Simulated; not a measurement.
Rb₂Te (anti-fluorite, space group No. 225), the unnamed program at the PBEsol level (PAW). The conduction-band minimum lies at Γ, with 1 equivalent valley. Second derivatives d²E/dk² of the lowest band at one valley (eV·Å²), along Cartesian directions:

| direction | d²E/dk² |
|---|---|
| [100] | 26.03 |
| [010] | 26.03 |
| [001] | 26.03 |
| [110] | 26.02 |
| [101] | 26.02 |
| [011] | 26.02 |

### Question
Find the principal effective masses, the density-of-states mass and the conductivity mass.

### Answer
Off-diagonal terms follow from H_xy = H[110] − (H_xx + H_yy)/2, and m*/mₑ = 7.620 eV·Å² over each eigenvalue: 0.29, 0.29, 0.29. One valley's DOS mass (m₁m₂m₃)^(1/3) = 0.29, conductivity mass 3/(Σ 1/mᵢ) = 0.29 mₑ.

### Question
What effective density of states Nc follows at 300 K for parabolic valleys?

### Answer
Nc = 2.509e19 × 1 × (0.29)^(3/2) ≈ 3.9e18 cm⁻³.

Space group Fm-3m (anti-fluorite). The first step of the workflow began from a Materials Project structure, measured or hypothetical; the Crystallography Open Database copy checked does not list it. Whether it is the stable phase at ambient conditions was not checked. The PBEsol relaxation kept the symmetry of its start; its stability against distortions is not shown here. Scalar-relativistic: spin–orbit coupling is off unless named, which matters more the heavier the elements.

Potentials: the later of the program's two PAW sets.

Edges and masses are those of Kohn–Sham bands, whose gap is no quasiparticle gap.
